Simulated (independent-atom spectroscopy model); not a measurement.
**X-ray reflectivity of IrO₂ / SrTiO₃**

Calculated: specular X-ray reflectivity by Parratt recursion with Névot-Croce roughness and Henke factors; no beam divergence or background; θ is the grazing angle of incidence, not 2θ. Photon energy 8047.8 eV; layers from the top.

```tsv
layer	density (g/cm³)	thickness (nm)	roughness of its top (nm)
IrO₂	10.37	9.03	0.3
SrTiO₃	5.12	substrate	0.91
```

(θ (°), log₁₀ R): (0.100, -0.02), (0.150, -0.03), (0.200, -0.04), (0.250, -0.05), (0.300, -0.08), (0.350, -0.18), (0.400, -0.31), (0.450, -0.53), (0.500, -0.85), (0.550, -1.28), (0.600, -1.81), (0.650, -2.15), (0.700, -2.11), (0.750, -2.05), (0.800, -2.07), (0.850, -2.17), (0.900, -2.35), (0.950, -2.58), (1.000, -2.82), (1.050, -3.01), (1.100, -3.07), (1.150, -3.06), (1.200, -3.05), (1.250, -3.08), (1.300, -3.16), (1.350, -3.27), (1.400, -3.40), (1.450, -3.53), (1.500, -3.64), (1.550, -3.71), (1.600, -3.74), (1.650, -3.77), (1.700, -3.81), (1.750, -3.87), (1.800, -3.94), (1.850, -4.02), (1.900, -4.10), (1.950, -4.18), (2.000, -4.24), (2.050, -4.30), (2.100, -4.34), (2.150, -4.39), (2.200, -4.45), (2.250, -4.51), (2.300, -4.57), (2.350, -4.63), (2.400, -4.69), (2.450, -4.74), (2.500, -4.80), (2.550, -4.85)

The reflectivity stays below one half from 0.4° on. Away from its ends the grid shows 1 minimum deeper than 0.02 in log₁₀ R, and log₁₀ R is -4.9 at 2.55°.
